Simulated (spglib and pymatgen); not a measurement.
Input:

```yaml
crystal:
  lattice:
    - [4.51210, 0.00000, 0.00000]
    - [-2.25605, 3.90759, 0.00000]
    - [0.00000, 0.00000, 5.28300]
  atoms:
    - { symbol: Na, position: [0.33333, 0.66667, 0.72010] }
    - { symbol: Na, position: [0.66667, 0.33333, 0.27990] }
    - { symbol: Pd, position: [0.00000, 0.00000, 0.00000] }
    - { symbol: C, position: [0.00000, 0.00000, 0.62008] }
    - { symbol: C, position: [0.00000, 0.00000, 0.37992] }
```

Find the space group, the conventional cell and the occupied Wyckoff positions.

Trigonal, point group -3m, Pearson symbol hP5; the primitive cell holds 5 atoms. Sites, in one of the equivalent choices of origin:

Space group P-3m1 (No. 164); a = b = 4.5121 Å, c = 5.2830 Å, α = β = 90.00°, γ = 120.00°

```json
[
 {"atom": "Na", "site": "2d", "symmetry": "3m.", "x": "0.6667", "y": "0.3333", "z": "0.2799"},
 {"atom": "Pd", "site": "1a", "symmetry": "-3m.", "x": "0.0000", "y": "0.0000", "z": "0.0000"},
 {"atom": "C", "site": "2c", "symmetry": "3m.", "x": "0.0000", "y": "0.0000", "z": "0.3799"}
]
```

Structure: Materials Project mp-4823, relaxed with DFT. Worked out with spglib and pymatgen to 0.01 Å.
